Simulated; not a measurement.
An input:

Input:
```yaml
crystal:
  lattice:
    - [3.8124629577, 0.0, 0.0]
    - [-1.9062314789, 3.3016897724, 0.0]
    - [0.0, 0.0, 6.150294]
  atoms:
    - { symbol: Sn, position: [0.0, 0.0, 0.0] }
    - { symbol: Se, position: [0.3333333333, 0.6666666667, 0.252] }
    - { symbol: Se, position: [0.6666666667, 0.3333333333, 0.748] }
kpoints:
  mp_grid: { grid: [7, 7, 4] }
basis: { xc_grid: 2 }
hamiltonian:
  xc: pbe
  pseudopotentials: { kind: paw }
scf:
  occupations: { method: gaussian, width: 0.05 }
relax:
  f_tol: 0.02
  max_steps: 150
  cell: {}
output: { eigenvalues: true }
```

Q: How many symmetry operations and irreducible k-points will the run report?

A: 12 operations, 28 of 196 k-points.

Q: With a cutoff of 420 eV, how many plane waves at Γ?

A: 1509.

It took roughly 50 core-seconds on shared server cores.

Space group P-3m1 (CdI2 type). The cell was relaxed with PBE under the symmetry of its start. A crystal of weakly bound layers computed without a dispersion correction: the cell and the soft elastic constants depend strongly on that. Spin–orbit coupling is left out wherever it is not named.

Potentials: the later of the program's two PAW sets.

The program is a plane-wave DFT code.
